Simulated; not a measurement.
Ti5Si3 in space group P6_3/mcm (No. 193; Ti on 4d, Ti on 6g, Si on 6g) is relaxed with the unnamed program at the r²SCAN level (PAW). What lattice parameters of the conventional cell result?

a = 7.448 Å, c = 5.110 Å.

Give the free coordinates with the occupied sites.

In one choice of origin and axes:

```json
[
 {"atom": "Ti", "site": "4d", "symmetry": "3.2", "x": "0.3333", "y": "0.6667", "z": "0.0000"},
 {"atom": "Ti", "site": "6g", "symmetry": "m2m", "x": "0.2505", "y": "0.2505", "z": "0.7500"},
 {"atom": "Si", "site": "6g", "symmetry": "m2m", "x": "0.3919", "y": "0.3919", "z": "0.2500"}
]
```

Is it a metal or does it have a gap at this level?

No gap at this level.

The first step of the workflow began from a Materials Project structure, measured or hypothetical; the Crystallography Open Database files this formula in space group No. 193, but the cells were not matched. Whether it is the stable phase at ambient conditions was not checked. Symmetry was held in the r²SCAN relaxation; its stability against distortions is not shown here. The run is not spin-polarised.

Potentials: the earlier of the program's two PAW sets.
